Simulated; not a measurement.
**ZrS2 in 11 trial structures**

ZrS2 was placed in 11 structures, taken from a database of computed structures, borrowed from other compounds or built from prototypes, and relaxed with PBEsol and then r2SCAN+rVV10, symmetry kept. Energies are static, from a final single point; gaps are the least over its mesh and special points. Computed values for non-magnetic cells; some structures come from databases, others from prototypes and may be hypothetical.

| start | ends in | volume (Å³/atom) | energy, r2SCAN+rVV10 (meV/atom) | gap, r2SCAN+rVV10 (eV) | shaken (PBEsol) |
| --- | --- | --- | --- | --- | --- |
| TiS2 type (No. 12) | R-3m | 23.12 | 4 | 1.14 | undecided on its mesh |
| database cell P-3m1 (3 atoms) | P-3m1 | 22.84 | 0 | 1.17 | returns (6 atoms) |
| MoS2 type (No. 164) | P6_3/mmc | 22.79 | 215 | 0.29 | returns (6 atoms) |
| CaF2 type (No. 225) | Fm-3m | 20.23 | 273 | 0.09 | falls 42 meV |
| anatase | I4_1/amd | 23.59 | 103 | 0.56 | returns (12 atoms) |
| TiO2 type (No. 15) | I4_1/amd | 23.59 | 103 | 0.56 | returns (6 atoms) |
| CdI2 type | P-3m1 | 22.84 | 0 | 1.17 | returns (12 atoms) |
| rutile | P4_2/mnm | 23.09 | 102 | 0.68 | undecided on its mesh |
| MgH2 type (No. 136) | P4_2/mnm | 23.09 | 102 | 0.68 | returns (6 atoms) |
| fluorite | Fm-3m | 20.23 | 273 | 0.09 | falls 247 meV |
| MgF2 type (No. 58) | Pnnm | 22.39 | 91 | 0.78 | returns (6 atoms) |

Energies count from the lowest cell; the last column tells what a randomly displaced small cell does when relaxed without symmetry, which tests only the distortions that fit it.

The two lowest cells, from database cell P-3m1 (3 atoms) and TiS2 type (No. 12), differ by 4 meV an atom, too little for a functional to decide. With PBEsol alone and the shaken cells counted, the lowest of the cells computed is the shaken one from fluorite (P2_1/m), about 17 meV an atom below the lowest symmetric cell, that from database cell P-3m1 (3 atoms). Other structures, not tried here, could lie lower.

The start from CdI2 type relaxes into the same structure as database cell P-3m1 (3 atoms). The start from rutile relaxes into the same structure as MgH2 type (No. 136). The start from TiO2 type (No. 15) relaxes into the same structure as anatase. The start from CaF2 type (No. 225) relaxes into the same structure as fluorite. The falls are PBEsol's, in meV an atom on the shaken cell's own mesh; a cell that falls isn't a minimum, and its place in the table may change once it distorts.

The cells in order of energy (the first three):
- database cell P-3m1 (3 atoms): P-3m1, 22.84 Å³ an atom. Zr is surrounded by 6 S at 2.57 Å; S is surrounded by 3 Zr at 2.57 Å.
- TiS2 type (No. 12): R-3m, 23.12 Å³ an atom. Zr has 6 S at 2.57 Å; S has 3 Zr at 2.57 Å.
- MgF2 type (No. 58): Pnnm, 22.39 Å³ an atom. Around Zr lie 6 S at 2.53–2.60 Å; around S lie 3 Zr at 2.53–2.60 Å.

The lowest symmetric cell:
```xyz
3
Lattice="3.6742 0.0000 0.0000 -1.8371 3.1820 0.0000 0.0000 0.0000 5.8620" Properties=species:S:1:pos:R:3 pbc="T T T"
Zr    0.0000    0.0000    0.0000
S     1.8371    1.0607    4.4194
S     0.0000    2.1213    1.4426
```

Wall-clock times: r2SCAN+rVV10 single point (11 runs, 3 to 6 atoms), 3.1 to 99 s each on 2 threads; r2SCAN+rVV10 relaxation (11 runs, 3 to 6 atoms), 9.8 s to 12 min each on 2 threads; PBEsol relaxation (22 runs, 3 to 12 atoms), 2.1 s to 7.1 min each on 2 threads, plus one NVIDIA H100 GPU for 4 of the runs. They ran on 2 threads of various AMD EPYC, Arm Neoverse and Intel Xeon processors, plus one NVIDIA H100 GPU for 4 of the runs. Launch command of the longest: `dft run input.yaml --threads 2 --pin off --max-ram 2211MiB --backend cpu --events-out ev --progress --plain --runs-dir out`. The times give a sense of scale, and aren't a controlled comparison. The hosts were shared with other jobs. The program was a development build.
